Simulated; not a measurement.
## Stability checks on a candidate for La₂Se₃

The structure comes from a generated guess, relaxed at this level; another structure or a mixture of phases may lie lower.

The calculation used DFT PBE, scalar-relativistic, plane waves, PAW. Cutoff 420 eV, Γ-centred 6×6×4 mesh (5-atom cell), Gaussian smearing of 0.02 eV, no spin polarisation.

```cif
data_structure
_symmetry_space_group_name_H-M 'P 1'
_symmetry_Int_Tables_number 1
_cell_length_a 4.8494
_cell_length_b 4.8494
_cell_length_c 7.4793
_cell_angle_alpha 90.000
_cell_angle_beta 90.000
_cell_angle_gamma 120.000
_cell_volume 152.33
loop_
_atom_site_label
_atom_site_type_symbol
_atom_site_fract_x
_atom_site_fract_y
_atom_site_fract_z
_atom_site_occupancy
La1 La 0.66667 0.33333 0.76233 1
La2 La 0.33333 0.66667 0.23767 1
Se1 Se 0.66667 0.33333 0.35274 1
Se2 Se 0.33333 0.66667 0.64726 1
Se3 Se 0.00000 0.00000 0.00000 1
```

Formation energies are uncorrected and refer to the elements' standard structures at the same level.

Question: These tests were run: energy against the elements; phonons on a 2×2×1 q mesh; elastic tensor. What do they show?

Answer:

```tsv
test	result
energy against the elements	−1.966 eV/atom
phonons on a 2×2×1 q mesh	no imaginary mode on the mesh
elastic tensor	least eigenvalue 6 GPa
```

It fails none of these tests. Other phases of the system weren't compared here, so this isn't yet thermodynamic stability.

The reference form of Se is held partly by dispersion forces, which this level lacks. The run for the phonons used a 6×6×4 k mesh. The run for the elastic tensor used a 6×6×4 k mesh.

Wall time of the runs, where recorded: PBE single point (5 atoms), 6.6 s; PBE cell relaxation (2 runs, 5 atoms), 45 to 49 s each; PBE elastic-constant run (5 atoms), 6.4 min; PBE phonon run, 13 min. They ran on one thread of Arm Neoverse V2. Launch command: `dft run input.yaml --threads 1 --pin off --max-ram 2560MiB --backend cpu --events-out ev --progress --plain --runs-dir out`. The times give a sense of scale, and aren't a controlled comparison. The hosts were shared, and the program was a development build.
